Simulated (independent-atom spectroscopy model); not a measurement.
# EuSi₂Pt₂: ion backscattering

Material: EuSi₂Pt₂, density 11.092 g/cm³ (from a DFT-relaxed cell). Simulated ion backscattering from a thin film (Rutherford cross sections with L'Ecuyer screening, mean atomic weights, no energy loss or resonances); ideal resolution, and atoms about as light as the ion give no peak.

Conditions: 1.5 MeV ⁴He ions, scattering angle 170°.

| energy (keV) | assignment | relative intensity | kinematic factor | cross section (b/sr) |
| --- | --- | --- | --- | --- |
| 849 | Si | 3.2 | 0.5657 | 0.439 |
| 1351 | Eu | 32.8 | 0.9007 | 9.12 |
| 1383 | Pt | 100.0 | 0.9218 | 13.9 |

Q: How do the shares of the listed intensity compare with the atomic fractions?

A: Pt: 73.6 % of the intensity, 40.0 % of the atoms; Eu: 24.1 % of the intensity, 20.0 % of the atoms; Si: 2.3 % of the intensity, 40.0 % of the atoms. The Rutherford cross section grows roughly as Z².
